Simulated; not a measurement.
Data:

CaBr2:
Space group Pnnm (No. 58); a = 6.711 Å, b = 6.966 Å, c = 4.385 Å, α = β = γ = 90.00°

| atom | site | symmetry | x | y | z |
|---|---|---|---|---|---|
| Ca | 2a | ..2/m | 0.0000 | 0.0000 | 0.0000 |
| Br | 4g | ..m | 0.2754 | 0.3292 | 0.0000 |

This is the PBE-relaxed structure.

Task: All from plane-wave PAW PBE, unless another level is named. Predict the formation energy from the elements (no fitted shifts).

Result: -2.05 eV/atom.

Task: Predict the band gap.

Result: 4.55 eV (direct).

Task: And the valence-band maximum?

Result: at Γ.

The workflow started from a Materials Project entry (that database holds measured and hypothetical structures alike); the Crystallography Open Database files this formula in space group No. 58, but the cells were not matched. Its standing as an ambient phase is unchecked. The cell was relaxed with PBE under the symmetry of its start; whether a distortion lowers the energy is not shown. The references are the lowest solids computed at this level, not always the standard phases. Spin–orbit coupling is left out wherever it is not named.

Potentials: the later of the program's two PAW sets.
